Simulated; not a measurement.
ScAl5 and its competing phases

All numbers below come from DFT PBE, scalar-relativistic, plane waves, PAW. All cells share a 420 eV cutoff and Γ-centred k meshes spaced at most about 0.3 Å⁻¹ (about 0.25 or finer for metals, 2π included). No spin polarisation.

The zero of energy is the elements' standard structures at the same level; no fitted shifts are applied.

All energies are static (0 K, no zero-point motion).

The competitors are the elements and 5 reference phases of this chemical system (from databases or known types: Sc2Al, Sc3Al, ScAl, ScAl2, ScAl3), relaxed at the same level; other known phases may be missing.

The candidate was reached from: Sc and Al ordered on fcc sites.

```xyz
6
Lattice="2.0413 -6.1661 0.0000 2.0413 6.1661 0.0000 0.0000 0.0000 4.0954" Properties=species:S:1:pos:R:3 pbc="T T T"
Sc    2.0413    0.0000    2.0477
Al    0.0000    0.0000    0.0000
Al    2.0413    2.0952    0.0000
Al    2.0413   -2.0952    0.0000
Al    2.0413   -4.0792    2.0477
Al    2.0413    4.0792    2.0477
```

Problem. Into what would it decompose?

Solution. Its formation energy is -0.243 eV/atom. The lowest competing mixture at this composition is this:

```tsv
phase	space group	source	share of atoms	ΔE_f (eV/atom)
Al	-	element	0.3333	0.000
ScAl3	Pm-3m (No. 221)	Materials Project	0.6667	-0.453
```

The mixture lies at -0.302 eV/atom, and the candidate lies 59 meV/atom above it. The candidate matches no cell in the subsets of the Crystallography Open Database and the Materials Project at hand. It is metastable at best. Checks: no imaginary mode at Γ (other wave vectors untested).
